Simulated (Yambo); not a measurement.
Yambo run on MgO2H2 (space group P-3m1, No. 164). The wavefunctions come from this Quantum ESPRESSO step (LDA, PseudoDojo standard norm-conserving files, scalar-relativistic):

```
&CONTROL
  calculation = 'nscf'
  pseudo_dir = './pseudo'
  outdir = './out'
/
&SYSTEM
  ibrav = 0
  nat = 5
  ntyp = 3
  ecutwfc = 84.0
  ecutrho = 336.0
  occupations = 'fixed'
  force_symmorphic = .true.
  nbnd = 78
/
&ELECTRONS
  conv_thr = 5e-09
  diago_full_acc = .true.
  diago_thr_init = 1e-08
/
ATOMIC_SPECIES
H 1.0080 H.upf
O 15.9990 O.upf
Mg 24.3050 Mg.upf
CELL_PARAMETERS angstrom
  3.142450203000   0.000000000000   0.000000000000
 -1.571225102000   2.721441706000   0.000000000000
  0.000000000000   0.000000000000   4.616820000000
ATOMIC_POSITIONS crystal
H   0.666666667000   0.333333333000   0.565700000000
H   0.333333333000   0.666666667000   0.434300000000
O   0.666666667000   0.333333333000   0.774410000000
O   0.333333333000   0.666666667000   0.225590000000
Mg   0.000000000000   0.000000000000   0.000000000000
K_POINTS automatic
6 6 4 0 0 0
```

Yambo input:

```
rim_cut
gw0
dyson
el_el_corr
HF_and_locXC
ppa
em1d
RandQpts= 1000000
RandGvec= 1 Ry
EXXRLvcs= 84 Ry
VXCRLvcs= 336 Ry
Chimod= "HARTREE"
% BndsRnXp
 2 | 77 |
%
NGsBlkXp= 8 Ry
% LongDrXp
 1.0 | 1.0 | 1.0 |
%
PPAPntXp= 27.2114 eV
% GbndRnge
 1 | 77 |
%
GTermKind= "BG"
DysSolver= "n"
ExtendOut
% QPkrange
 1 | 1 | 12 | 13 |
 3 | 3 | 12 | 13 |
%
```

k points by index: 1 = Γ, 3 = A.

Table of the .qp output:

```
#    K-point    Band    Eo [eV]    E [eV]    E-Eo [eV]    Vxc [eV]    Vnlxc [eV]    Sc|Eo [eV]    Sc|E [eV]    dSc/dw|Eo [eV]    Re(Z)    Im(Z)
#
    1    12    0.000000    -1.674582    -1.674582    -19.80956    -25.80657    3.928878    4.322429    -6.394642    0.809716    -0.001073
    1    13    4.327376    5.698110    1.370733    -12.16221    -7.319747    -3.254572    -3.471734    -4.310815    0.863244    -0.781398E-3
    3    12    -0.188298    -1.907321    -1.719023    -19.60041    -25.69297    3.968311    4.373533    -6.414068    0.809248    -0.001078
    3    13    5.992395    7.586493    1.594098    -12.61434    -7.331042    -3.423515    -3.689202    -4.535056    0.857147    -0.838561E-3
```
(The two width columns are left out.) Convergence of these settings isn't established.

Geometry of the Materials Project entry, not relaxed at this level.

The distance between layers or molecules is the database entry's, not relaxed here. Functionals without dispersion can leave it too large, which widens gaps and weakens the response across layers: the numbers belong to this cell.
